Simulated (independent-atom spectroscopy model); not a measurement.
Simulated for a thin foil from relativistic binary-encounter-Bethe cross sections with tabulated yields, Coster-Kronig feeding and branching; no absorption or detector response. Only a fixed set of main lines is modelled (Kα, Kβ; from Sc Lℓ, Lη, Lα, Lβ1-4,6,15, Lγ1-3; from Gd Mα and Mβ, which are rough), and Siegbahn partners within 80 eV are merged at their weighted mean. Lines under 0.5 % are left out. Conditions: 120 keV beam, spectrum up to 20 keV.

Question: Every element of the compound shows at least one peak. Which elements are present, and in what ratio?

```
energy (keV)  relative intensity
       1.120                 4.7
       1.155                 1.8
       1.282               100.0
       1.317                42.3
       1.384                 5.9
       2.767                 2.5
       2.957                0.76
       3.133                67.0
       3.317                25.9
       3.389                 6.5
       3.528                 6.8
       3.718                 2.7
       3.951                 1.2
       3.954                 2.3
       4.331                0.73
       4.465                59.3
       4.827                26.3
       4.897                10.3
       4.994                0.51
       5.157                 9.4
       5.531                 4.2
       5.804                 2.4
      10.532                72.8
      11.724                10.6
```

In this model the signal per atom, relative to the largest, is 0.995 for the peak at 1.282, 1.00 for the peak at 3.133, 0.884 for the peak at 4.465.

Answer: Ba₂Cd₂As₃. Assignments: 1.120 As Lℓ, 1.155 As Lη, 1.282 As Lα1,2, 1.317 As Lβ1, 1.384 As Lβ3,4, 2.767 Cd Lℓ, 2.957 Cd Lη, 3.133 Cd Lα1,2, 3.317 Cd Lβ1, 3.389 Cd Lβ3,4, 3.528 Cd Lβ2,15, 3.718 Cd Lγ1, 3.951 Cd Lγ2,3, 3.954 Ba Lℓ, 4.331 Ba Lη, 4.465 Ba Lα1,2, 4.827 Ba Lβ1, 4.897 Ba Lβ3,4, 4.994 Ba Lβ6, 5.157 Ba Lβ2,15, 5.531 Ba Lγ1, 5.804 Ba Lγ2,3, 10.532 As Kα1,2, 11.724 As Kβ1,3. Intensity over signal per atom gives As 100.0/0.995 ≈ 100, Cd 67.0/1.00 ≈ 67, Ba 59.3/0.884 ≈ 67, in the ratio 3 : 2 : 2.
